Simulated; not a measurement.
In r²SCAN (plane waves, PAW), Ni₃Ge in the Cu3Au type structure (Pm-3m) relaxes to a = 3.533 Å. Ni has 12 nearest neighbours from 2.50 Å (cuboctahedral); Ge has 12 nearest neighbours from 2.50 Å (cuboctahedral). Against the elements it lies at -0.25 eV/atom, with no fitted shifts.

Electronic character: metallic (no gap). Gap from r²SCAN with spin–orbit coupling: none (metallic).

The bulk modulus is 215 GPa. Bader charges are Ni -0.08, Ge +0.23 e.

The first step of the workflow began from a Materials Project structure, measured or hypothetical; the Crystallography Open Database copy checked does not list it. Whether it is the stable phase at ambient conditions was not checked. The r²SCAN relaxation kept the symmetry of its start; whether a distortion lowers the energy is not shown. The run is not spin-polarised. The references are the lowest solids computed at this level, not always the standard phases. Scalar-relativistic: spin–orbit coupling is off unless named, which matters more the heavier the elements.

Potentials: the later of the program's two PAW sets.
